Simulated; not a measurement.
SiBCN in space group P3m1 (No. 156; B on 1b, Si on 1c, C on 1b, N on 1c), PBEsol in a plane-wave PAW code. The conduction-band minimum lies at K, with 2 equivalent valleys. Second derivatives d²E/dk² of the lowest band at one valley (eV·Å²), along Cartesian directions:

```csv
direction,d²E/dk²
[100],14.63
[010],14.63
[001],27.08
[110],14.63
[101],20.85
[011],20.85
```

Question: Find the principal effective masses, the density-of-states mass and the conductivity mass.

Answer: Off-diagonal terms follow from H_xy = H[110] − (H_xx + H_yy)/2, and m*/mₑ = 7.620 eV·Å² over each eigenvalue: 0.28, 0.52, 0.52. One valley's DOS mass (m₁m₂m₃)^(1/3) = 0.42, conductivity mass 3/(Σ 1/mᵢ) = 0.41 mₑ.

Question: What effective density of states Nc follows at 300 K for parabolic valleys?

Answer: Nc = 2.509e19 × 2 × (0.42)^(3/2) ≈ 1.4e19 cm⁻³.

Question: With the computed static dielectric constant 10.7 (mean of the diagonal), estimate a hydrogenic donor's binding energy and radius.

Answer: E = 13.606 eV × 0.41/10.7² ≈ 49 meV; a = 0.529 Å × ε/m* ≈ 14 Å. Semilocal masses tend to be too small where the gap is.

The start of the workflow was typed in or built on a structure type; neither database checked (COD, Materials Project) lists it. Whether it is the stable phase at ambient conditions was not checked. Symmetry was held in the PBEsol relaxation; phonons on a q-mesh show no instability. The volume moved by -19 % from the start of the relaxation.

Potentials: the earlier of the program's two PAW sets. The files were generated under PBE; for other functionals the program regenerates the frozen cores, and for LDA and PBEsol the local potential too.
